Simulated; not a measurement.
Ge (diamond, space group No. 227) at seven volumes, the unnamed program at the PBEsol level (PAW), scaled uniformly. One row is withheld.

| V (Å³/atom) | P (GPa) |
|---|---|
| 20.795 | 7.97 |
| 21.481 | 4.83 |
| 22.166 | ? |
| 22.852 | 0.00 |
| 23.537 | -1.85 |
| 24.223 | -3.41 |
| 24.908 | -4.69 |

Question: Fit the shown pressures and predict the withheld one.

Answer: P = (3/2)B₀(x^(7/2) − x^(5/2))[1 + (3/4)(B′ − 4)(x − 1)] with x = (V₀/V)^(2/3). Least squares on the six rows gives V₀ = 22.851 Å³/atom, B₀ = 67.2 GPa, B′ = 4.87. At V = 22.166, x = 1.0205 and P = 2.20 GPa. The run itself gave 2.19 GPa.

Space group Fd-3m (diamond). The PBEsol relaxation kept the symmetry of its start; of distortions, only those at the zone centre were tested.

Potentials: the earlier of the program's two PAW sets. The files were generated under PBE; for other functionals the program regenerates the frozen cores, and for LDA and PBEsol the local potential too.
